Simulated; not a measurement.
CuC6:
```
CuC6
1.0
    4.30776     0.00000     0.00000
   -2.15388     3.73063     0.00000
    0.00000     0.00000     3.61306
C Cu
6 1
Direct
  0.33606   0.33606   0.00000
  0.33606   0.00000   0.00000
  0.66394   0.00000   0.00000
  0.66394   0.66394   0.00000
  0.00000   0.66394   0.00000
  0.00000   0.33606   0.00000
  0.00000   0.00000   0.50000
```

Relaxed with LDA. Special points in fractions of this cell's reciprocal vectors: Γ (0.000, 0.000, 0.000); M (0.500, 0.000, 0.000); K (0.333, 0.333, 0.000); A (0.000, 0.000, 0.500); L (0.500, 0.000, 0.500); H (0.333, 0.333, 0.500).

Task: List the band energies nearest the Fermi level at these points for plane-wave PAW LDA.

Result: In eV from the Fermi level; about four levels below and three above (degenerate sets whole), none deeper than 8.9 eV; points with the same levels are listed once.

```csv
k,below,above
Γ,-3.36 -3.36 -1.46 -1.46 -0.20,0.40 0.40 6.07 6.07
M,-3.60 -3.45 -2.49 -1.47,0.09 1.34 2.22
K,-3.58 -3.58 -2.45 -2.45,1.67 3.08 3.08
A,-3.24 -3.24 -1.22 -1.22,4.01 6.53 6.53
L,-3.72 -3.13 -3.03 -0.50,3.67 4.44 5.31
H,-3.85 -3.85 -3.77 -3.07 -3.07,1.91 2.73 2.73
```

Space group P6/mmm. The start of the workflow was typed in or built on a structure type; neither database checked (COD, Materials Project) lists it. Its standing as an ambient phase is unchecked. Symmetry was held in the LDA relaxation. At this level the phase is mechanically unstable. The run is not spin-polarised. The volume moved by -25 % from the start of the relaxation. Its formation energy is positive at this level, so the cell may be metastable or incomplete. The program gave a warning on the electronic state, which may not be the lowest.

Potentials: the earlier of the program's two PAW sets. The files were generated under PBE; for other functionals the program regenerates the frozen cores, and for LDA and PBEsol the local potential too.
